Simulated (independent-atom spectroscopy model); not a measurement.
**X-ray reflectivity of Ti / NiO / HfO₂ / WSe₂ / GaN**

Simulated: specular X-ray reflectivity by Parratt recursion with Névot-Croce roughness and Henke factors; no beam divergence or background; θ is the grazing angle of incidence, not 2θ. Photon energy 6930.3 eV; layers from the top.

| layer | density (g/cm³) | thickness (nm) | roughness of its top (nm) |
| --- | --- | --- | --- |
| Ti | 4.48 | 20.6 | 0.26 |
| NiO | 6.1 | 2.21 | 0.68 |
| HfO₂ | 8.51 | 6.79 | 0.74 |
| WSe₂ | 8.77 | 5.8 | 0.89 |
| GaN | 6.15 | substrate | 0.99 |

(θ (°), log₁₀ R): (0.080, -0.02), (0.110, -0.03), (0.140, -0.04), (0.170, -0.05), (0.200, -0.07), (0.230, -0.09), (0.260, -0.11), (0.290, -0.15), (0.320, -0.22), (0.350, -0.41), (0.380, -1.70), (0.410, -0.63), (0.440, -0.63), (0.470, -1.32), (0.500, -2.22), (0.530, -1.50), (0.560, -1.62), (0.590, -1.76), (0.620, -1.77), (0.650, -2.02), (0.680, -2.98), (0.710, -2.78), (0.740, -2.17), (0.770, -2.11), (0.800, -2.33), (0.830, -2.70), (0.860, -2.90), (0.890, -2.97), (0.920, -3.15), (0.950, -3.11), (0.980, -2.86), (1.010, -2.78), (1.040, -2.91), (1.070, -3.23), (1.100, -3.49), (1.130, -3.39), (1.160, -3.33), (1.190, -3.42), (1.220, -3.47), (1.250, -3.40)

The reflectivity stays below one half from 0.35° on. Away from its ends the grid shows 6 minima deeper than 0.02 in log₁₀ R, and log₁₀ R is -3.4 at 1.25°.
